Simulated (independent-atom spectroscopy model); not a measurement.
Simulated ion backscattering from a thin film (Rutherford cross sections with L'Ecuyer screening, mean atomic weights, no energy loss or resonances); ideal resolution, and atoms about as light as the ion give no peak. Conditions: 2 MeV ⁴He ions, scattering angle 165°.

Question: Which composition gives this spectrum?

| energy (keV) | relative intensity |
| --- | --- |
| 512 | 1.2 |
| 1826 | 100.0 |

In this model the signal per atom, relative to the largest, is 0.00594 for the peak at 512, 1.00 for the peak at 1826.

A. Yb₂C₃
B. YbC₂
C. Yb₂C
D. YbC₆

Answer: B. Assignments: 512 C, 1826 Yb. Intensity over signal per atom gives C 1.2/0.00594 ≈ 200, Yb 100.0/1.00 ≈ 100, in the ratio 2 : 1.
